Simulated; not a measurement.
## Two-dimensional Zr2F2N, first-principles data

Zr₂F₂N:
```
CELL_PARAMETERS angstrom
      3.12838     0.00000     0.00000
     -1.56419     2.70926     0.00000
      0.00000     0.00000    37.00000
ATOMIC_POSITIONS crystal
  F  0.00000 0.00000 0.42609
  Zr 0.66667 0.33333 0.46335
  N  0.00000 0.00000 0.50000
  Zr 0.33333 0.66667 0.53665
  F  0.00000 0.00000 0.57391
```
The run is spin-polarised; directions of the spins, atom by atom: 0 ↑ 0 ↑ 0.
The layer is periodic in x and y and isolated along z.

Method: plane-wave PAW r²SCAN+D4. Lattice and atoms are relaxed at this level; other levels are named.

Structure:

```
Quantity                                    Result
-------------------------------------  -----------
In-plane lattice                       a = 3.128 Å
Distance between the outermost nuclei       5.47 Å
```

Electronic structure:

```
Item                    Result
--------------------  --------
Electronic character  metallic
Work function          4.04 eV
```

Magnetism:

```
Item                      Result
--------------  ----------------
Magnetic order     ferromagnetic
Net moment      0.15 μB per atom
```

Charges:

```
Item                                  Value
-------------  ----------------------------
Bader charges  F -0.79, Zr +1.71, N -1.83 e
```

Space group P-3m1 (M2XT2 MXene (hcp sites)-type). The layer was typed in or built on a layer type; whether it exists free-standing was not checked. The r²SCAN+D4 relaxation kept the symmetry of its start; its stability against distortions is not shown here. The final state is ferromagnetic, the only order run, not a proven ground state. Other orbital occupations within this spin state were not tried. No Hubbard U is applied.

Potentials: the later of the program's two PAW sets.
